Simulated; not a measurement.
## Is this MgSnO2 stable against decomposition?

Computed with an electronic-structure code, DFT PBE, scalar-relativistic, plane waves, PAW. All cells share a 420 eV cutoff and Γ-centred k meshes spaced at most about 0.3 Å⁻¹ (2π included). No spin polarisation.

Formation energies are uncorrected and refer to the elements' standard structures at the same level (O₂ as a molecule). The references include grey tin.

Temperature and zero-point effects are left out. No dispersion correction is applied, so the spacing and binding between layers, chains or molecules are poorly described (SnO P4/nmm).

The competitors are the elements and 12 reference phases of this chemical system (from databases or known types, among them Mg2Sn, Mg2SnO4, Mg3Sn, Mg9Sn5, MgO, MgO2, MgSn, MgSn2), relaxed at the same level; other known phases may be missing.

The candidate was reached from: a relaxed cell, shaken at random and relaxed again.

```cif
data_structure
_symmetry_space_group_name_H-M 'P 1'
_symmetry_Int_Tables_number 1
_cell_length_a 6.4604
_cell_length_b 6.4604
_cell_length_c 6.4604
_cell_angle_alpha 28.416
_cell_angle_beta 28.416
_cell_angle_gamma 28.416
_cell_volume 53.96
loop_
_atom_site_label
_atom_site_type_symbol
_atom_site_fract_x
_atom_site_fract_y
_atom_site_fract_z
_atom_site_occupancy
Mg1 Mg 0.00000 0.00000 0.00000 1
Sn1 Sn 0.50000 0.50000 0.50000 1
O1 O 0.60931 0.60931 0.60931 1
O2 O 0.39069 0.39069 0.39069 1
```

The lowest competing mixture at this composition:

```
phase       space group             source  share of atoms  ΔE_f (eV/atom)
  MgO   Fm-3m (No. 225)  Materials Project          0.5000          -2.685
  SnO  P4/nmm (No. 129)  Materials Project          0.5000          -1.261
```

Question: What are the hull's energy here, the candidate's formation energy and its margin?

Answer: The hull lies at -1.973 eV/atom, the weighted sum of the last column. The candidate has -1.707 eV/atom, which is 0.27 eV/atom above it. The candidate matches no cell in the subsets of the Crystallography Open Database and the Materials Project at hand. A phase this far over the hull is unlikely to be made. It has the delafossite type.
